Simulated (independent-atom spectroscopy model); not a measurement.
**Nb₄GaSe₈: neutron scattering length density**

Material: Nb₄GaSe₈, density 6.3 g/cm³ (from a cell in the Crystallography Open Database). Computed from tabulated neutron scattering lengths and cross sections; absorption goes as the wavelength, and magnetic scattering is left out.

Wavelength 2.36 Å.

```
Scattering length density                                : 3.51 × 10⁻⁶ Å⁻²
Critical q                                               : 0.0133 Å⁻¹
Absorption coefficient                                   : 0.468 cm⁻¹
Incoherent coefficient                                   : 0.00965 cm⁻¹
N × coherent cross section (no crystal structure)        : 0.338 cm⁻¹
1/e length, absorption and incoherent                    : 20.9 mm
X-ray scattering length density at Cu Kα (rₑNΣf₁, Henke) : 45.7 × 10⁻⁶ Å⁻²
```
